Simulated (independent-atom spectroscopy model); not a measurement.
k-ratios are calculated against notional pure-element standards by Monte Carlo with 8000 tracks; absorption is included, secondary fluorescence is not, and H to Be give no line.

**Question.** At 10 keV and take-off angle 52.5° a compound of density 10.214 g/cm³ gives the k-ratios Sb Lα 0.503, Rh Lα 0.465. It holds only these elements. What is its simplest formula?

**Answer.** The composition follows by iterating the matrix correction: SbRh, with mass fractions Sb 54.2 %, Rh 45.8 %. The matrix corrections, mass fraction over k-ratio, are Sb 1.08, Rh 0.99; the escaping fractions of the generated X-rays are Sb 0.92, Rh 0.93.

Run: 0.37 s of CPU time on 1 thread of Intel(R) Xeon(R) Processor @ 2.60GHz (shared host), peak memory 0.87 GiB. The time includes the standards where they had not yet been cached.
